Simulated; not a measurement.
Input:

Input:
```yaml
crystal:
  lattice:
    - [5.6490403598, 0.0, 0.0]
    - [0.0, 5.6490403598, 0.0]
    - [0.0, 0.0, 5.6490403598]
  atoms:
    - { symbol: Ru, position: [0.0, 0.5, 0.5] }
    - { symbol: Ru, position: [0.5, 0.5, 0.0] }
    - { symbol: Ru, position: [0.5, 0.0, 0.5] }
    - { symbol: Ru, position: [0.0, 0.0, 0.0] }
    - { symbol: S, position: [0.3866830336, 0.1133169664, 0.8866830336] }
    - { symbol: S, position: [0.6133169664, 0.8866830336, 0.1133169664] }
    - { symbol: S, position: [0.1133169664, 0.8866830336, 0.3866830336] }
    - { symbol: S, position: [0.8866830336, 0.1133169664, 0.6133169664] }
    - { symbol: S, position: [0.8866830336, 0.3866830336, 0.1133169664] }
    - { symbol: S, position: [0.1133169664, 0.6133169664, 0.8866830336] }
    - { symbol: S, position: [0.6133169664, 0.6133169664, 0.6133169664] }
    - { symbol: S, position: [0.3866830336, 0.3866830336, 0.3866830336] }
kpoints:
  mp_grid: { grid: [5, 5, 5] }
basis: { xc_grid: 2 }
hamiltonian:
  xc: pbe
  pseudopotentials: { kind: paw }
scf:
  occupations: { method: gaussian, width: 0.01 }
relax:
  f_tol: 0.01
  max_steps: 60
  cell: { stress_tol: 0.015 }
output: { eigenvalues: true }
```

Output (shortened):

```
Pseudopotential: Ru, paw, valence charge 16
Pseudopotential: S, paw, valence charge 6
Functional definition: PBE
Crystal: 12 atoms, lattice volume = 180.270 Å³
Basis set: ecut = 420 eV, 3575 PW (Γ), exchange–correlation on 80×80×80 points (8 copies of the dense FFT grid, shifted against one another)
Bands: 68, of which v1, the nominal top of the filled ones, is band 56 counted from 1 (55 counted from 0)
Symmetry: 24 space group operations
Space group: Pa-3 (ITA 205), of the structure as read, at distance tolerance 5.6e-5 Å
k-points: 11 of 125
SCF iter   1: F=—  HF=-30738.008668 eV  |F-HF|=—  |Δ(HF+E_count)|=         —  Δρ=2.45e-3  dr2=1.01e-2  ethr=1.77e-3  ⟨swp⟩=6.1  Hψ=2816  notcnv=0
preconditioner: auto → Resta (q_TF=auto, 2.520 Å⁻¹)
SCF iter   2: F=—  HF=-30738.008657 eV  |F-HF|=—  |Δ(HF+E_count)|=   1.11e-5  Δρ=1.23e-3  dr2=1.72e-3  ethr=9.03e-6  ⟨swp⟩=2.1  Hψ=1565  notcnv=0  defer=50
SCF iter   3: F=—  HF=-30738.009568 eV  |F-HF|=—  |Δ(HF+E_count)|=   9.11e-4  Δρ=2.25e-4  dr2=7.41e-5  ethr=1.53e-6  ⟨swp⟩=2.0  Hψ=1033  notcnv=0  defer=50
SCF iter   4: F=—  HF=-30738.008686 eV  |F-HF|=—  |Δ(HF+E_count)|=   8.82e-4  Δρ=6.43e-5  dr2=6.56e-6  ethr=6.62e-8  ⟨swp⟩=2.4  Hψ=1047  notcnv=0  defer=50
iter 5 did not close the SCF: its close was put off for the readings that it lacked (scf_convergence_deferred on its scf_iter line)
SCF iter   5: F=-30738.008687 eV  HF=-30738.008687 eV  |F-HF|=3.98e-9  |Δ(HF+E_count)|=   1.17e-6  Δρ=7.98e-6  dr2=9.45e-8  ethr=5.86e-9  ⟨swp⟩=2.0  Hψ=1093  notcnv=0  defer=50
SCF iter   6: F=-30738.008687 eV  HF=-30738.008687 eV  |F-HF|=5.64e-10  |Δ(HF+E_count)|=   3.45e-8  Δρ=1.48e-6  dr2=1.95e-9  ethr=8.44e-11  ⟨swp⟩=6.2  Hψ=3357  notcnv=0
SCF 1 converged in 6 iterations: F = -30738.008687 eV  dr2 = 1.95e-9
relax step   1: F+E_penalty+E_count = -30738.00868727 eV  Δ(F+E_penalty+E_count) = +0.000e0 eV  max|allowed force component| = 1.111e-3 eV/Å  Δτ_max = 0.0000 Å  P = -0.011 GPa  Ω = 180.270 Å³  (6 SCF iters, dr2 threshold 1.00e-7 eV, accepted)
Crystal: 12 atoms, lattice volume = 180.270 Å³
iter 1 solved again at ethr=2.48e-7 eV; its pass at ethr=3.10e-3 eV (dr2=2.78e-4 eV) is discarded
SCF iter   1: F=—  HF=-30738.009598 eV  |F-HF|=—  |Δ(HF+E_count)|=         —  Δρ=2.40e-6  dr2=9.02e-9  ethr=2.48e-7  ⟨swp⟩=3.0  Hψ=5055  notcnv=0
preconditioner: auto → Resta (q_TF=auto, 2.520 Å⁻¹)
SCF iter   2: F=—  HF=-30738.008687 eV  |F-HF|=—  |Δ(HF+E_count)|=   9.11e-4  Δρ=1.56e-6  dr2=4.10e-9  ethr=8.06e-12  ⟨swp⟩=3.1  Hψ=1732  notcnv=0
SCF iter   3: F=—  HF=-30738.008687 eV  |F-HF|=—  |Δ(HF+E_count)|=  1.06e-10  Δρ=1.01e-6  dr2=1.55e-9  ethr=3.66e-12  ⟨swp⟩=1.0  Hψ=748  notcnv=0
SCF iter   4: F=—  HF=-30738.008687 eV  |F-HF|=—  |Δ(HF+E_count)|=  2.15e-10  Δρ=1.56e-7  dr2=4.96e-11  ethr=1.38e-12  ⟨swp⟩=2.0  Hψ=1072  notcnv=0
SCF iter   5: F=—  HF=-30738.008687 eV  |F-HF|=—  |Δ(HF+E_count)|=  2.18e-11  Δρ=1.11e-7  dr2=2.77e-11  ethr=1.00e-12  ⟨swp⟩=1.0  Hψ=748  notcnv=0
iter 6 did not close the SCF: its close was put off for the readings that it lacked (scf_convergence_deferred on its scf_iter line)
SCF iter   6: F=-30738.008687 eV  HF=-30738.008687 eV  |F-HF|=2.18e-11  |Δ(HF+E_count)|=    0.00e0  Δρ=4.06e-8  dr2=3.43e-12  ethr=1.00e-12  ⟨swp⟩=1.0  Hψ=748  notcnv=0
iter 7 did not close the SCF: its close was put off for the readings that it lacked (scf_convergence_deferred on its scf_iter line)
SCF iter   7: F=-30738.008687 eV  HF=-30738.008687 eV  |F-HF|=1.46e-11  |Δ(HF+E_count)|=    0.00e0  Δρ=2.33e-8  dr2=1.20e-12  ethr=1.00e-12  ⟨swp⟩=1.0  Hψ=748  notcnv=0
iter 8 did not close the SCF: its close was put off for the readings that it lacked (scf_convergence_deferred on its scf_iter line)
SCF iter   8: F=-30738.008687 eV  HF=-30738.008687 eV  |F-HF|=0.00e0  |Δ(HF+E_count)|=  7.28e-12  Δρ=1.24e-8  dr2=3.25e-13  ethr=1.00e-12  ⟨swp⟩=1.0  Hψ=748  notcnv=0
iter 9 did not close the SCF: its close was put off for the readings that it lacked (scf_convergence_deferred on its scf_iter line)
SCF iter   9: F=-30738.008687 eV  HF=-30738.008687 eV  |F-HF|=0.00e0  |Δ(HF+E_count)|=  3.64e-12  Δρ=4.95e-9  dr2=5.36e-14  ethr=1.00e-12  ⟨swp⟩=1.0  Hψ=748  notcnv=0
SCF iter  10: F=-30738.008687 eV  HF=-30738.008687 eV  |F-HF|=0.00e0  |Δ(HF+E_count)|=  3.64e-12  Δρ=1.55e-10  dr2=2.61e-17  ethr=1.00e-12  ⟨swp⟩=2.3  Hψ=2162  notcnv=0
SCF 2 converged in 10 iterations: F = -30738.008687 eV  dr2 = 2.61e-17
relax step   2: F+E_penalty+E_count = -30738.00868727 eV  Δ(F+E_penalty+E_count) = -7.603e-10 eV  max|allowed force component| = 1.108e-3 eV/Å  Δτ_max = 0.0000 Å  P = -0.011 GPa  Ω = 180.270 Å³  stress off target by 1.15e-2 GPa  SCF on the basis re-selected …
basis re-selected at this cell: Δ(F+E_penalty+E_count) = -7.603e-10 eV, ΔP =  0.000 GPa vs the last step
the relaxation is at rest under the 24 symmetry operations that the run kept from its start: a minimum is not shown …
SCF converged after 10 iterations
Stability not checked: this state was not tested for a lower state beside it, because too few of the mixer's solves of this state at the end of the SCF gave a …
Free energy (F): -30738.008687 eV
Harris-Foulkes:  -30738.008687 eV  (|F-HF|=0.00e0)
Internal energy: -30738.008687 eV  (E = F + TS)
E sigma→0 (E₀):  -30738.008687 eV
Fermi energy:    13.324807 eV
--- Per-component energies (eV) ---
  E_band       = -528.897938
  E_kinetic    = 2928.316524
  E_local      = -8225.987017  (includes V_loc(G=0)·N_el)
  E_nonlocal   = 1602.226863
  E_hartree    = 2880.033234
  E_xc         = -1543.973690
  E_vxc        = -1664.063483  (∫ρ·V_xc dr)
  E_paw        = -18647.603411  (= ΣΔE_a)
  E_vpaw       = -929.456591  (= ΣTr[D̂ρ^β])
  E_aug_tail   = -0.000701  (compensation charges beyond the density's cutoff)
  E_ewald      = -9731.020488
  E_smearing   =  0.000000  (= −TS)
  E_closure    =  0.000000  (closes the sum)
  Σ components = -30738.008687   (vs F -30738.008687, Δ=0.00e0)
  [band-id]    e_kinetic+e_local+e_nonlocal+2·e_hartree+e_vxc+e_vpaw+e_augmentation_tail = -528.897939   (vs E_band -528.897938, Δ=-3.17e-7)
--- Forces (eV/Å), atoms counted from 1 ---
  atom   1  Ru     0.00000000     0.00000000     0.00000000
  atom   2  Ru     0.00000000     0.00000000     0.00000000
  atom   3  Ru     0.00000000     0.00000000     0.00000000
  atom   4  Ru     0.00000000     0.00000000     0.00000000
  atom   5  S     -0.00110797     0.00110797    -0.00110797
  atom   6  S      0.00110797    -0.00110797     0.00110797
  atom   7  S      0.00110797    -0.00110797    -0.00110797
  atom   8  S     -0.00110797     0.00110797     0.00110797
  atom   9  S     -0.00110797    -0.00110797     0.00110797
  atom  10  S      0.00110797     0.00110797    -0.00110797
  atom  11  S      0.00110797     0.00110797     0.00110797
  atom  12  S     -0.00110797    -0.00110797    -0.00110797
  max |Σ_I F_I| component: 3.47e-18 eV/Å
--- Stress (GPa, compression-positive) ---
       -0.011485       0.000000       0.000000
        0.000000      -0.011485       0.000000
        0.000000       0.000000      -0.011485
  P = ⅓ Tr σ = -0.0115 GPa (-0.115 kbar)
--- Band table (eV; the first three rows and the last of 11) ---
  k-point 0: bands = ["-58.7904", "-58.7895", "-58.7895", "-58.7895", "-28.9211", "-28.9211", "-28.9211", "-28.9122", "-28.9122", "-28.9093", "-28.9093", "-28.9093", "-28.6939", "-28.6908", "-28.6908", "-28.6908", "-2.9720", "-1.4966", "-1.4966", "-1.4966", …
  k-point 1: bands = ["-58.7903", "-58.7896", "-58.7895", "-58.7895", "-28.9202", "-28.9202", "-28.9202", "-28.9131", "-28.9119", "-28.9101", "-28.9101", "-28.9096", "-28.6936", "-28.6911", "-28.6909", "-28.6909", "-2.8398", "-1.6333", "-1.4470", "-1.4435", …
  k-point 2: bands = ["-58.7901", "-58.7898", "-58.7895", "-58.7895", "-28.9185", "-28.9184", "-28.9180", "-28.9153", "-28.9118", "-28.9118", "-28.9112", "-28.9103", "-28.6929", "-28.6920", "-28.6910", "-28.6910", "-2.4801", "-2.0125", "-1.3582", "-1.3541", …
  k-point 10: bands = ["-58.7898", "-58.7897", "-58.7897", "-58.7897", "-28.9206", "-28.9199", "-28.9199", "-28.9194", "-28.9096", "-28.9096", "-28.9088", "-28.9088", "-28.6918", "-28.6916", "-28.6916", "-28.6916", "-1.7018", "-1.4904", "-1.4833", "-1.4833", …
--- Relaxed structure (1 steps of the walk, 1 accepted, 1 SCFs on fresh bases) ---
  F+E_penalty+E_count = -30738.00868727 eV   max|allowed force component| = 1.108e-3 eV/Å   (the final SCF, on the basis selected at the relaxed cell)
  cell:  # Å, volume = 180.2702 Å³
    - [5.6490403598, 0.0, 0.0]
    - [0.0, 5.6490403598, 0.0]
    - [0.0, 0.0, 5.6490403598]
  atoms:
    - { symbol: Ru, position: [0.0, 0.5, 0.5] }
    - { symbol: Ru, position: [0.5, 0.5, 0.0] }
    - { symbol: Ru, position: [0.5, 0.0, 0.5] }
    - { symbol: Ru, position: [0.0, 0.0, 0.0] }
    - { symbol: S, position: [0.38668303360000006, 0.11331696640000001, 0.8866830336000001] }
    - { symbol: S, position: [0.6133169664, 0.8866830336000001, 0.11331696640000001] }
    - { symbol: S, position: [0.11331696640000001, 0.8866830336000001, 0.38668303360000006] }
    - { symbol: S, position: [0.8866830336000001, 0.11331696640000001, 0.6133169664] }
    - { symbol: S, position: [0.8866830336000001, 0.38668303360000006, 0.11331696640000001] }
    - { symbol: S, position: [0.11331696640000001, 0.6133169664, 0.8866830336000001] }
    - { symbol: S, position: [0.6133169664, 0.6133169664, 0.6133169664] }
    - { symbol: S, position: [0.38668303360000006, 0.38668303360000006, 0.38668303360000006] }
```

Cost: roughly 16 core-seconds on shared cores.

Symmetry was held in the PBE relaxation. No spin polarisation was allowed. Scalar-relativistic: spin–orbit coupling is off unless named, which matters more the heavier the elements.

Potentials: the later of the program's two PAW sets.

The program is a plane-wave DFT code.
